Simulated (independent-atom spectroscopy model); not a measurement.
**X-ray reflectivity of Ru / GaN**

Calculated: specular X-ray reflectivity by Parratt recursion with Névot-Croce roughness and Henke factors; no beam divergence or background; θ is the grazing angle of incidence, not 2θ. Photon energy 8047.8 eV; layers from the top.

| layer | density (g/cm³) | thickness (nm) | roughness of its top (nm) |
| --- | --- | --- | --- |
| Ru | 10.76 | 4.3 | 0.67 |
| GaN | 6.15 | substrate | 0.95 |

(θ (°), log₁₀ R): (0.100, -0.02), (0.150, -0.02), (0.200, -0.04), (0.250, -0.05), (0.300, -0.07), (0.350, -0.27), (0.400, -0.51), (0.450, -0.70), (0.500, -0.88), (0.550, -1.06), (0.600, -1.25), (0.650, -1.44), (0.700, -1.64), (0.750, -1.85), (0.800, -2.07), (0.850, -2.31), (0.900, -2.54), (0.950, -2.79), (1.000, -3.02), (1.050, -3.24), (1.100, -3.40), (1.150, -3.52), (1.200, -3.60), (1.250, -3.65), (1.300, -3.71), (1.350, -3.77), (1.400, -3.84), (1.450, -3.92), (1.500, -4.02), (1.550, -4.13), (1.600, -4.25), (1.650, -4.38), (1.700, -4.51), (1.750, -4.66), (1.800, -4.81), (1.850, -4.96), (1.900, -5.10), (1.950, -5.25), (2.000, -5.38), (2.050, -5.51)

The reflectivity stays below one half from 0.4° on. Away from its ends the grid shows no minima deeper than 0.02 in log₁₀ R, and log₁₀ R is -5.5 at 2.05°.
